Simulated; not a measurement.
Total density of states per atom from DFT-r²SCAN with PAW potentials, in 0.25 eV bins, energy from the valence-band maximum:

```
E (eV) | states/eV/atom
    -7.86 | ############## 0.56
    -7.61 | ################ 0.62
    -7.36 | ######## 0.31
    -7.11 | ###### 0.23
    -6.86 | ###### 0.23
    -6.61 | ################# 0.67
    -6.36 | ######################### 0.98
    -6.11 | #################### 0.78
    -5.86 | ############ 0.46
    -5.61 | ############# 0.50
    -5.36 | ############## 0.56
    -5.11 | ########### 0.42
    -4.86 | ###################### 0.85
    -4.61 | ################# 0.68
    -4.36 | ###################### 0.85
    -4.11 | ######################## 0.95
    -3.86 | ############################## 1.17
    -3.61 | ############ 0.47
    -3.36 | ######## 0.31
    -3.11 | ################### 0.75
    -2.86 | ######################### 0.98
    -2.61 | ################### 0.73
    -2.36 |  0.00
    -2.11 |  0.00
    -1.86 |  0.00
    -1.61 |  0.00
    -1.36 |  0.00
    -1.11 |  0.00
    -0.86 |  0.00
    -0.61 | # 0.03
    -0.36 | ####### 0.27
    -0.11 | ####### 0.27
     0.14 |  0.00
     0.39 |  0.00
     0.64 |  0.00
     0.89 |  0.00
     1.14 |  0.00
     1.39 | ##### 0.20
     1.64 | ######################## 0.92
     1.89 | ################## 0.72
     2.14 | ################ 0.61
     2.39 | ######### 0.34
     2.64 | ## 0.08
     2.89 | ## 0.06
     3.14 | ## 0.09
     3.39 | #### 0.16
     3.64 | ###### 0.24
     3.89 | ######## 0.33
     4.14 | ############## 0.55
     4.39 | ####### 0.28
     4.64 | ### 0.10
     4.89 | ### 0.11
     5.14 | ### 0.12
     5.39 | ### 0.11
     5.64 | ## 0.08
     5.89 | ## 0.06
     6.14 | # 0.03
```

Q: Which of these materials gives this?
(A) Mo2P2O11, P2_1/m (Pearson symbol mP30)
(B) B2O3, P3_121 (B on 6c, O on 6c, O on 3a)
(C) MoPO5, P4/n (Mo on 2c, P on 2b, O on 8g, O on 2c)
(D) SrP, P-62m (Sr on 3g, Sr on 3f, P on 4h, P on 2e)

A: C, MoPO5, P4/n (Mo on 2c, P on 2b, O on 8g, O on 2c). Top 1 eV of the valence band: Mo 4d 64 %, O 2p 29 %. Bottom 1 eV of the conduction band: Mo 4d 65 %, O 2p 29 %. Projections are on Löwdin-orthogonalised atomic valence shells; empty p or d shells of many metals are not among them.

The workflow started from a Materials Project entry (that database holds measured and hypothetical structures alike); the Crystallography Open Database copy checked does not list it. Its standing as an ambient phase is unchecked. The r²SCAN relaxation kept the symmetry of its start; its stability against distortions is not shown here. The final state is ferromagnetic, chosen from 2 collinear starts compared on coarse meshes (ties went to the first, and starts can fall back to one state), not a proven ground state. Other orbital occupations within this spin state were not tried. No Hubbard U is applied. Spin–orbit coupling is left out wherever it is not named.

Potentials: the later of the program's two PAW sets.
